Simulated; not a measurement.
**Sensitivity of the gradients in La₄MgNiO₈ to the input**

Cell: a computed structure from the Materials Project (it need not be an observed phase), taken as it stands.

```cif
data_La4MgNiO8
_symmetry_space_group_name_H-M 'Cmmm'
_symmetry_Int_Tables_number 65
_cell_length_a 5.5406
_cell_length_b 12.5311
_cell_length_c 5.5363
_cell_angle_alpha 90.000
_cell_angle_beta 90.000
_cell_angle_gamma 90.000
loop_
_atom_site_label
_atom_site_type_symbol
_atom_site_symmetry_multiplicity
_atom_site_Wyckoff_symbol
_atom_site_fract_x
_atom_site_fract_y
_atom_site_fract_z
La1 La 4 i 0.5000 0.6367 0.0000
La3 La 4 j 0.5000 0.8633 0.5000
Mg Mg 2 b 0.5000 0.0000 0.0000
Ni Ni 2 d 0.0000 0.0000 0.5000
O7 O 4 i 0.5000 0.8213 0.0000
O9 O 8 o 0.2514 0.0000 0.2490
O11 O 4 j 0.5000 0.3211 0.5000
```

One atom of each set is listed; the run and its k-mesh use a cell of 14 atoms with edges of 6.85, 6.85, 5.54 Å.

Reference run. Method: Kohn–Sham DFT, PBE, plane waves and PAW, scalar-relativistic, collinear spin, 420 eV cutoff, Γ-centred 4×4×4 k-points, Fermi–Dirac smearing 0.02 eV. Start moments as typed (μB): 2 on each Ni, none on the rest.

**Question.** The input is changed as follows: `basis.ecutwfc`: not typed → 800 eV. What happens to V_zz (10²¹ V/m²) and η?

**Answer.** 

| site | V_zz reference | η reference | V_zz changed | η changed |
| --- | --- | --- | --- | --- |
| La1 | -17.09 | 0.02 | -17.07 | 0.02 |
| La3 | -15.91 | 0.01 | -15.89 | 0.01 |
| Mg | 2.94 | 0.00 | 2.95 | 0.00 |
| Ni | 9.97 | 0.01 | 9.92 | 0.01 |
| O7 | -2.82 | 0.01 | -2.82 | 0.01 |
| O9 | 1.13 | 0.56 | 1.14 | 0.55 |
| O11 | -0.13 | 0.02 | -0.13 | 0.03 |

The largest change of V_zz is on Ni, from 9.97 to 9.92. In per cent, |V_zz| changes by 0 on La, 0 on Mg, -1 on Ni, 0 to +1 on O (all sites that start above 0.5). SCF iterations: 18 and 15.

On the reference run: Without spin–orbit coupling (the program notes it for La) the gradients can shift by some per cent, and by up to a factor of two, as the program warns. With these PAW files V_zz is typically within 2 to 3 % of all-electron values, but misses above 10 % occur on Ni. With a gap of 0.4 eV on this mesh, small gradients can still move by 0.1 × 10²¹ V/m² or more as the k-mesh gets denser. All moments are parallel here, as the start or the cell imposes; many such compounds order antiparallel, where fields and spin densities carried over to other atoms largely cancel. The magnetic order is the one that the run reached from its start moments, not necessarily the measured one.

Time and hardware: of two timed runs behind this (inputs of 14 atoms), the shorter needed 5 min of wall time and the longer 10 min, on one thread of Arm Neoverse N1. Launch command: `dft run input.yaml --threads 1 --pin off --max-ram 3072MiB --backend cpu --events-out ev --progress --plain --runs-dir out`. The hosts were shared, and the program was a development build.
